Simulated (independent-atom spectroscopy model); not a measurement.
Model calculation of the angle-resolved photoelectron peak ratio of a uniform film on a substrate, with effective attenuation lengths from TPP-2M inelastic mean free paths (nominal band gaps) corrected for elastic scattering by the single-scattering albedo, Dirac-Hartree-Slater cross sections, magic-angle geometry in the dipole approximation. Angles are from the surface normal. Film ZnO (5.53 g/cm³) on SiO₂ (2.2 g/cm³), photon energy 9251.7 eV, peaks Zn 2s (film) and Si 1s (substrate).

Attenuation lengths: 10.2 nm for the film peak in the film, 9.52 nm for the substrate peak in the film and 15.2 nm in the substrate.

Q: The model is R = R∞·[1 − exp(−d/(L_f cos θ))]/exp(−d/(L_s cos θ)), with L_f and L_s the lengths of the film and substrate peaks in the film, and R∞ = 1.357 the ratio of the two bulk signals. How thick is the film?

| emission angle (°) | film/substrate ratio |
| --- | --- |
| 0 | 2.42 |
| 10 | 2.48 |
| 20 | 2.68 |
| 30 | 3.09 |
| 40 | 3.85 |
| 45 | 4.49 |
| 50 | 5.43 |
| 55 | 6.93 |

A: d = 10 nm. At normal emission 1 − exp(−d/L_f) = 0.623 and exp(−d/L_s) = 0.350, which gives R ≈ 2.42.
